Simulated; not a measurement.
Question: Monolayer WSe$_{2}$ (1T′-type, P2_1/m in the vacuum cell, 6 atoms) is relaxed with plane-wave PAW PBE. What in-plane lattice and thickness result?

Answer: a = 3.306 Å, b = 5.950 Å; 3.78 Å between the outermost nuclei.

Electronic character: metallic. Work function: 4.96 eV. Gap with spin–orbit coupling: about 0.03 eV on the mesh and path. Highest zone-centre frequency: 36.3 meV. Dynamical stability at Γ: no clearly imaginary mode.

The layer was typed in or built on a layer type; whether it exists free-standing was not checked. The PBE relaxation kept the symmetry of its start. The run is not spin-polarised. Scalar-relativistic: spin–orbit coupling is off unless named, which matters more the heavier the elements.

Potentials: the later of the program's two PAW sets.
